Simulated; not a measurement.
IrW:
Space group Pmma (No. 51); a = 4.480 Å, b = 2.785 Å, c = 4.857 Å, α = 90.00°, β = 90.00°, γ = 90.00°

```json
[
 {"atom": "Ir", "site": "2f", "symmetry": "mm2", "x": "0.2500", "y": "0.5000", "z": "0.3233"},
 {"atom": "W", "site": "2e", "symmetry": "mm2", "x": "0.7500", "y": "0.0000", "z": "0.1725"}
]
```

Relaxed with PBE.

### Question
Which orbitals make up the states near the Fermi level at the PBE level (PAW)?

### Answer
Within 0.5 eV of the Fermi level: W 5d 55 %, Ir 5d 32 %, outside the projected shells 8 %. Projections are on Löwdin-orthogonalised atomic valence shells; empty p or d shells of many metals are not among them.

### Question
Tabulate the density of states.

### Answer
States/eV per cell of 4 atoms, in 0.25 eV bins, energy from the Fermi level.

| E (eV) | total | Ir 5d | W 5d | Ir 6s |
|---|---|---|---|---|
| -7.85 | 0.47 | 0.02 | 0.02 | 0.21 |
| -7.60 | 0.52 | 0.03 | 0.03 | 0.23 |
| -7.35 | 0.63 | 0.05 | 0.05 | 0.27 |
| -7.10 | 0.78 | 0.08 | 0.08 | 0.32 |
| -6.85 | 1.16 | 0.20 | 0.20 | 0.42 |
| -6.60 | 2.54 | 0.77 | 0.70 | 0.64 |
| -6.35 | 2.93 | 1.11 | 0.82 | 0.51 |
| -6.10 | 3.33 | 1.45 | 0.96 | 0.42 |
| -5.85 | 4.06 | 1.96 | 1.26 | 0.35 |
| -5.60 | 4.49 | 2.36 | 1.37 | 0.29 |
| -5.35 | 4.62 | 2.63 | 1.44 | 0.21 |
| -5.10 | 3.63 | 2.08 | 1.16 | 0.16 |
| -4.85 | 3.29 | 1.93 | 1.04 | 0.13 |
| -4.60 | 5.44 | 3.50 | 1.49 | 0.16 |
| -4.35 | 4.61 | 3.09 | 1.20 | 0.10 |
| -4.10 | 4.45 | 3.08 | 1.06 | 0.10 |
| -3.85 | 4.64 | 2.99 | 1.30 | 0.13 |
| -3.60 | 4.87 | 3.12 | 1.38 | 0.12 |
| -3.35 | 2.39 | 1.59 | 0.60 | 0.06 |
| -3.10 | 4.11 | 2.84 | 0.97 | 0.11 |
| -2.85 | 5.40 | 3.48 | 1.51 | 0.16 |
| -2.60 | 4.84 | 3.06 | 1.43 | 0.14 |
| -2.35 | 6.20 | 3.83 | 1.87 | 0.19 |
| -2.10 | 5.97 | 3.64 | 1.82 | 0.15 |
| -1.85 | 4.62 | 2.52 | 1.69 | 0.11 |
| -1.60 | 3.36 | 1.67 | 1.37 | 0.10 |
| -1.35 | 4.45 | 2.00 | 2.02 | 0.12 |
| -1.10 | 5.11 | 2.07 | 2.53 | 0.11 |
| -0.85 | 4.71 | 1.82 | 2.38 | 0.09 |
| -0.60 | 4.39 | 1.50 | 2.34 | 0.09 |
| -0.35 | 3.69 | 1.14 | 2.07 | 0.07 |
| -0.10 | 2.76 | 0.90 | 1.49 | 0.05 |
| 0.15 | 2.18 | 0.71 | 1.18 | 0.04 |
| 0.40 | 1.76 | 0.56 | 1.00 | 0.03 |
| 0.65 | 1.62 | 0.51 | 0.94 | 0.02 |
| 0.90 | 1.87 | 0.60 | 1.10 | 0.02 |
| 1.15 | 2.33 | 0.86 | 1.33 | 0.03 |
| 1.40 | 2.85 | 1.10 | 1.61 | 0.05 |
| 1.65 | 3.05 | 1.25 | 1.63 | 0.08 |
| 1.90 | 3.96 | 1.52 | 2.20 | 0.11 |
| 2.15 | 4.02 | 1.35 | 2.39 | 0.09 |
| 2.40 | 3.90 | 1.13 | 2.47 | 0.10 |
| 2.65 | 3.61 | 0.88 | 2.43 | 0.11 |
| 2.90 | 3.12 | 0.76 | 2.05 | 0.14 |
| 3.15 | 3.80 | 0.80 | 2.64 | 0.11 |

The first step of the workflow began from a Materials Project structure, measured or hypothetical; the Crystallography Open Database files this formula in space group No. 51, but the cells were not matched. Its standing as an ambient phase is unchecked. Symmetry was held in the PBE relaxation; whether a distortion lowers the energy is not shown. No spin polarisation was allowed. Axis ratios of metals converge slowly with the k-mesh, so a and c are less sure than the volume. Spin–orbit coupling is left out wherever it is not named.

Potentials: the later of the program's two PAW sets.
